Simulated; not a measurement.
Notes on KBiF$_{6}$

```
CELL_PARAMETERS angstrom
3.87243 2.18555 2.54818
-3.92809 2.23146 2.59092
0.01193 -4.51791 2.65497
ATOMIC_POSITIONS crystal
Bi 0.99861 0.00992 0.00992
K 0.49974 0.49977 0.48374
F 0.66692 0.79044 0.11784
F 0.09405 0.70994 0.81482
F 0.74731 0.11195 0.71046
F 0.26634 0.19973 0.89489
F 0.87549 0.28538 0.19409
F 0.24401 0.91864 0.30104
```

Level: PBEsol, no spin polarisation; 420 eV; 4×4×4 (shifted by 0.5, 0, 0 steps) mesh; methfessel-paxton occupations (width 0.0751 eV); the program, fixed geometry.

**Question.** What is the formation energy?

**Answer.** -2.01 eV an atom against the elements' usual phases (free molecules for gases, crystals otherwise, with no correction for O₂ or N₂), so it is bound against them; other compounds may still compete. Relaxing would lower it.

**Question.** Metal or insulator? Give the gap.

**Answer.** The gap on the k mesh is 3.56 eV; the mesh may miss the band edges, so the true gap of this level can be smaller.

**Question.** What do density and ELF say about some of the short contacts?

**Answer.** Bi–F at 1.78 Å: least valence density 1.34 e/Å³ and ELF 0.30 there. K–F at 2.72 Å: least valence density 0.09 e/Å³ and ELF 0.03 there, a closed-shell (ionic or weak) contact. Both are smooth PAW fields, read partly inside the augmentation spheres.

**Question.** Where is the largest force?

**Answer.** The largest is on Bi1: 8.23 eV/Å, components (-0.41, -5.85, -5.78). It makes 164° with the line to a nearest neighbour, F6 at 1.78 Å, pointing away from it.

Origin: a known structure type with other elements, at an estimated volume, so it need not be a known compound. Caveats: an odd or shifted mesh can miss the band edges, so this level's true gap may be smaller; no spin-orbit coupling, which can shift this gap by tenths of an eV; atoms or cell far from equilibrium.

Cost: the run behind this (8 atoms in its input) needed 26 s of wall time on one thread of Arm Neoverse V1. Launch command: `dft run input.yaml --threads 1 --pin off --max-ram 2560MiB --backend cpu --events-out ev --progress --plain --runs-dir out`. The host was shared, so the time is rough. The program was a development build.
